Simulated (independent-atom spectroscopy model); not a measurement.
## Electron backscattering and penetration of CeSn₂Pt₂

Material: CeSn₂Pt₂, density 11.699 g/cm³ (from a cell in the Crystallography Open Database). Monte Carlo simulation with 6000 electron tracks, free-atom Dirac elastic cross sections and the Joy-Luo stopping power; no straggling, secondaries or channelling.

Beam tilt 45° from the normal.

```
beam (keV)  backscatter coefficient  mean exit energy / beam energy  depth holding 99 % of tracks (nm)  median deposition depth (nm)  radius holding 90 % of exits (nm)
        10                     0.52                            0.79                                270                            73                                150
        30                     0.55                            0.80                               1500                           410                                840
        50                     0.55                            0.81                               3400                           950                               1800
```

Run: 2.5 s of CPU time on 1 thread of Intel(R) Xeon(R) Processor @ 2.60GHz (shared host), peak memory 0.87 GiB.
